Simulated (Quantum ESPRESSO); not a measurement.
```xyz
10
Lattice="0.0000 4.2246 4.2246 4.2246 0.0000 4.2246 4.2246 4.2246 0.0000" Properties=species:S:1:pos:R:3 pbc="T T T"
Rb     6.3370     6.3370     6.3370
Rb     2.1123     2.1123     2.1123
Na     4.2246     4.2246     4.2246
Al     0.0000     0.0000     0.0000
F      1.8895     4.2246     4.2246
F      6.5597     4.2246     4.2246
F      4.2246     1.8895     4.2246
F      4.2246     6.5597     4.2246
F      4.2246     4.2246     1.8895
F      4.2246     4.2246     6.5597
```
The cell was made here from a computed Materials Project entry: F5 and its equivalents moved by 0.04 Å along (1.00, 0.00, 0.00), space group kept. The parent is Rb2NaAlF6 in Fm-3m; whether this form has been observed was not checked. Stability against distortions was not tested.

A lattice sum over point charges, one formal value an element (Rb +1, Na +1, Al +3, F -1), with no Sternheimer factor, costs far less than a self-consistent run. Taken along the main axis of each site's self-consistent tensor, it gives:

| site | V along that axis, point charges (a.u.) |
|---|---|
| F (atoms 5, 6, 7, 8, 9, 10) | 0.112 |

### Question
How do the values of a PBE PAW density (pw.x of a modified build of Quantum ESPRESSO, JTH datasets) with the all-electron reconstruction of Petrilli and co-workers compare?

### Answer
```
site  Vzz, PAW (a.u.)  PAW over point charges
----  ---------------  ----------------------
F               0.770                     6.9
```
  Cores are frozen. Against all-electron runs on small test molecules, this scheme's |Vzz| missed by −6 to +4 % (−29 % in KF) on F.
